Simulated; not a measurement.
In DFT-PBEsol with PAW potentials, MoN in the hexagonal phase (P6_3mc; Mo on 6c, Mo on 2a, N on 6c, N on 2b) relaxes to a = 5.687 Å, c = 5.614 Å. Mo on 6c has 6 nearest neighbours from 2.14 Å (octahedral); Mo on 2a has 6 nearest neighbours from 2.12 Å (octahedral); N on 6c has 6 nearest neighbours from 2.12 Å (trigonal prismatic); N on 2b has 6 nearest neighbours from 2.16 Å (trigonal prismatic). Its formation energy from the elements is -0.60 eV/atom, with no fitted shifts.

Electronic character: metallic (no gap). Gap from PBEsol with spin–orbit coupling: none (metallic).

An equation-of-state fit gives a bulk modulus of 358 GPa. Bader charges are Mo +1.40, N -1.40 to -1.39 e.

The first step of the workflow began from a Materials Project structure, measured or hypothetical; the Crystallography Open Database files this formula in space group No. 186, but the cells were not matched. Its standing as an ambient phase is unchecked. The cell was relaxed with PBEsol under the symmetry of its start; whether a distortion lowers the energy is not shown. No spin polarisation was allowed. The references are the lowest solids computed at this level, not always the standard phases (solids in place of the gases). Spin–orbit coupling is left out wherever it is not named.

Potentials: the later of the program's two PAW sets.
